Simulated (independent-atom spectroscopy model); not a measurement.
# Electron backscattering and penetration of Sc

Material: Sc, density 2.99 g/cm³ (nominal value). Monte Carlo simulation with 6000 electron tracks, free-atom Dirac elastic cross sections and the Joy-Luo stopping power; no straggling, secondaries or channelling.

Input settings:

```yaml
task: "sem"
elements: ["Sc"]
counts: [1]
density: 2.99   # g/cm^3
beam_energy: [7, 10, 20]   # keV
tilt: 45   # deg
```

Beam tilt 45° from the normal.

| beam (keV) | backscatter coefficient | mean exit energy / beam energy | depth holding 99 % of tracks (nm) | median deposition depth (nm) | radius holding 90 % of exits (nm) |
| --- | --- | --- | --- | --- | --- |
| 7 | 0.36 | 0.70 | 490 | 140 | 320 |
| 10 | 0.36 | 0.70 | 890 | 260 | 570 |
| 20 | 0.35 | 0.72 | 2800 | 850 | 1900 |

Run: 1.5 s of CPU time on 1 thread of Intel(R) Xeon(R) Processor @ 2.60GHz (shared host), peak memory 0.87 GiB.
